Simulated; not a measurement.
PbI2:
```cif
data_I6Pb3
_chemical_formula_sum 'Pb3 I6'
_space_group_name_H-M_alt 'P 1'
_space_group_IT_number 1
_cell_length_a 4.46581
_cell_length_b 4.46581
_cell_length_c 20.42787
_cell_angle_alpha 90.000
_cell_angle_beta 90.000
_cell_angle_gamma 120.000
loop_
_space_group_symop_operation_xyz
  'x, y, z'
loop_
_atom_site_label
_atom_site_type_symbol
_atom_site_fract_x
_atom_site_fract_y
_atom_site_fract_z
_atom_site_occupancy
Pb1 Pb 0.00000 0.00000 0.66666 1
Pb2 Pb 0.33333 0.66667 0.33288 1
Pb3 Pb 0.33333 0.66667 0.00044 1
I1 I 0.66667 0.33333 0.42414 1
I2 I 0.66667 0.33333 0.09179 1
I3 I 0.33333 0.66667 0.57537 1
I4 I 0.00000 0.00000 0.90918 1
I5 I 0.00000 0.00000 0.24157 1
I6 I 0.66667 0.33333 0.75796 1
```

Relaxed with LDA.

Q: Which orbitals make up the states near the band edges in LDA (plane waves, PAW)?

A: Top 1 eV of the valence band: I 5p 88 %, Pb 6s 9 %. Bottom 1 eV of the conduction band: Pb 6p 71 %, I 5p 18 %, I 5s 6 %, outside the projected shells 5 %. Projections are on Löwdin-orthogonalised atomic valence shells; empty p or d shells of many metals are not among them.

Q: Tabulate the density of states.

A: States/eV per cell of 9 atoms, in 0.25 eV bins, energy from the valence-band maximum.

```
E (eV)  total   I 5p  Pb 6p  Pb 6s
------  -----  -----  -----  -----
-7.85    9.99   1.56   0.00   8.13
-7.60    7.85   1.18   0.01   6.05
-7.35    5.28   0.82   0.01   3.73
-7.10    0.88   0.12   0.00   0.60
-6.85    0.00   0.00   0.00   0.00
-6.60    0.00   0.00   0.00   0.00
-6.35    0.00   0.00   0.00   0.00
-6.10    0.00   0.00   0.00   0.00
-5.85    0.00   0.00   0.00   0.00
-5.60    0.00   0.00   0.00   0.00
-5.35    0.00   0.00   0.00   0.00
-5.10    0.00   0.00   0.00   0.00
-4.85    0.00   0.00   0.00   0.00
-4.60    0.00   0.00   0.00   0.00
-4.35    0.00   0.00   0.00   0.00
-4.10    0.00   0.00   0.00   0.00
-3.85    0.84   0.56   0.26   0.00
-3.60    5.96   4.10   1.76   0.01
-3.35    7.61   5.34   2.11   0.02
-3.10    6.32   4.65   1.51   0.04
-2.85    9.69   7.38   2.07   0.07
-2.60   11.48   8.88   2.29   0.09
-2.35   12.36   9.74   2.33   0.09
-2.10    8.94   7.20   1.53   0.06
-1.85   11.41   9.95   1.16   0.13
-1.60   11.51  10.23   0.99   0.13
-1.35   13.54  12.50   0.68   0.18
-1.10   15.85  15.02   0.38   0.23
-0.85    8.47   7.86   0.13   0.36
-0.60   11.72  10.00   0.18   1.40
-0.35    7.80   6.56   0.12   1.05
-0.10    0.51   0.42   0.01   0.08
0.15     0.00   0.00   0.00   0.00
0.40     0.00   0.00   0.00   0.00
0.65     0.00   0.00   0.00   0.00
0.90     0.00   0.00   0.00   0.00
1.15     0.00   0.00   0.00   0.00
1.40     0.00   0.00   0.00   0.00
1.65     0.00   0.00   0.00   0.00
1.90     0.01   0.00   0.01   0.00
2.15     0.43   0.04   0.33   0.00
2.40     1.94   0.25   1.47   0.00
2.65     5.71   1.04   4.05   0.00
2.90     9.86   2.10   6.74   0.00
3.15    10.49   2.29   7.29   0.00
3.40    14.23   3.41   9.63   0.00
3.65    12.86   3.42   8.25   0.00
3.90     9.66   2.86   5.79   0.00
4.15     6.33   2.04   3.64   0.00
4.40     0.47   0.15   0.30   0.00
4.65     0.08   0.00   0.00   0.00
4.90     1.47   0.03   0.04   0.00
5.15     2.72   0.06   0.07   0.00
5.40     4.28   0.07   0.07   0.00
5.65     5.54   0.06   0.07   0.00
5.90     5.72   0.05   0.05   0.00
6.15     3.40   0.03   0.03   0.00
6.40     4.09   0.02   0.05   0.00
6.65     5.19   0.03   0.07   0.00
```

Space group P3m1. The first step of the workflow began from a Materials Project structure, measured or hypothetical; the Crystallography Open Database files this formula in space group No. 156, but the cells were not matched. It is not the phase usual at ambient conditions (space group No. 164). Symmetry was held in the LDA relaxation; its stability against distortions is not shown here. A crystal of weakly bound layers computed without a dispersion correction: the cell and the soft elastic constants depend strongly on that. Scalar-relativistic: spin–orbit coupling is off unless named, which matters more the heavier the elements.

Potentials: the later of the program's two PAW sets.
